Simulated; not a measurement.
CsPbI$_{3}$ (cubic perovskite), relaxed and computed with several functionals (plane waves, PAW). Much of their spread follows the volume that each gives.

| functional | V (Å³/atom) | K_Hill (GPa) |
|---|---|---|
| PBE | 52.19 | 14.7 |
| PBEsol | 48.55 | 17.3 |
| r²SCAN | 50.79 | 16.6 |
| LDA | 46.11 | ? |

Q: Fit a straight line to ln K against ln V and predict the withheld value.

A: Least squares on the 3 shown rows: ln K = -2.12 × ln V + (11.097), with a scatter of 3 %. For LDA this gives 19.6. The run itself gave 20.4, above the line by slightly more than the scatter; LDA's volume lies outside the fitted range.

Not the usual ambient phase: CsPbI3, cubic perovskite. All cells were relaxed under the symmetry of their starts (and spin orders); stability against distortions was not tested throughout. Scalar-relativistic: spin–orbit coupling is off unless named, which matters more the heavier the elements.

Potentials: the later of the program's two PAW sets.

The program is a plane-wave DFT code.
